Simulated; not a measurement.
Te$_{2}$Pt:
```cif
data_PtTe2
_chemical_formula_sum 'Te2 Pt1'
_space_group_name_H-M_alt 'P-3m1'
_space_group_IT_number 164
_space_group_name_Hall '-P 3 2"'
_cell_length_a 4.08816
_cell_length_b 4.08816
_cell_length_c 5.39400
_cell_angle_alpha 90.000
_cell_angle_beta 90.000
_cell_angle_gamma 120.000
loop_
_atom_site_label
_atom_site_type_symbol
_atom_site_symmetry_multiplicity
_atom_site_Wyckoff_symbol
_atom_site_fract_x
_atom_site_fract_y
_atom_site_fract_z
_atom_site_occupancy
Te1 Te 2 d 0.33333 0.66667 0.25264 1
Pt1 Pt 1 a 0.00000 0.00000 0.00000 1
```

Relaxed at zero pressure with DFT-PBE with PAW potentials.

Task: The volume is raised by 3 % and shape and atoms relax at that volume. What pressure results, and how do the axes share the change?

Result: -0.8 GPa; a 0.2 %, b 0.2 %, c 2.7 %; the energy rises by 2 meV/atom.

Task: Give the new structure.

Result: 
Space group P-3m1 (No. 164); a = 4.0947 Å, b = 4.0947 Å, c = 5.5380 Å, α = 90.00°, β = 90.00°, γ = 120.00°

```json
[
 {"atom": "Te", "site": "2d", "symmetry": "3m.", "x": "0.3333", "y": "0.6667", "z": "0.2462"},
 {"atom": "Pt", "site": "1a", "symmetry": "-3m.", "x": "0.0000", "y": "0.0000", "z": "0.0000"}
]
```

The phase is kept; no other phase was compared at this pressure.

Symmetry was held in the PBE relaxation. The run is not spin-polarised. A crystal of weakly bound layers computed without a dispersion correction: the cell and the soft elastic constants depend strongly on that. Scalar-relativistic: spin–orbit coupling is off unless named, which matters more the heavier the elements.

Potentials: the later of the program's two PAW sets.
